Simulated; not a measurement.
SrMoO$_{4}$:
```
SrMoO4
1.0
   -2.73167     2.73167     6.09633
    2.73167    -2.73167     6.09633
    2.73167     2.73167    -6.09633
Sr Mo O
2 2 8
Direct
  0.75000   0.25000   0.50000
  0.00000   0.00000   0.00000
  0.25000   0.75000   0.50000
  0.50000   0.50000   0.00000
  0.03600   0.90741   0.60436
  0.65741   0.55305   0.37141
  0.30305   0.43164   0.39564
  0.18164   0.28600   0.62859
  0.71400   0.34259   0.89564
  0.09259   0.69695   0.12859
  0.44695   0.81836   0.10436
  0.56836   0.96400   0.87141
```

Relaxed with PBE. Special points in fractions of this cell's reciprocal vectors: Γ (0.000, 0.000, 0.000); X (0.000, 0.000, 0.500); P (0.250, 0.250, 0.250); N (0.000, 0.500, 0.000); M (0.500, 0.500, -0.500); S (0.300, 0.700, -0.300); S0 (-0.300, 0.300, 0.300); R (-0.100, 0.100, 0.500); G (0.500, 0.500, -0.100).

Problem. List the band energies nearest the valence-band maximum at these points for plane-wave PAW PBE.

Solution. In eV from the valence-band maximum; about four levels below and three above (degenerate sets whole), none deeper than 8.9 eV; points with the same levels are listed once.

```csv
k,below,above
Γ,-0.71 -0.25 0.00 0.00,3.72 4.04 4.30
X,-0.41 -0.41 -0.34 -0.34,3.99 3.99 4.43 4.43
P,-0.40 -0.40 -0.35 -0.35,3.99 3.99 4.42 4.42
N,-0.47 -0.43 -0.25 -0.17,4.05 4.17 4.24
M,-0.33 -0.33 -0.08 -0.08,3.88 3.88 4.09 4.09
S,-0.46 -0.35 -0.23 -0.12,4.07 4.11 4.24
R,-0.46 -0.37 -0.29 -0.28,3.95 4.09 4.38
```

Space group I4_1/a. The workflow started from an entry of the Crystallography Open Database (COD, 298 K). Its standing as an ambient phase is unchecked. The cell was relaxed with PBE under the symmetry of its start; its stability against distortions is not shown here. The run is not spin-polarised. No Hubbard U is applied. Scalar-relativistic: spin–orbit coupling is off unless named, which matters more the heavier the elements.

Potentials: the later of the program's two PAW sets.
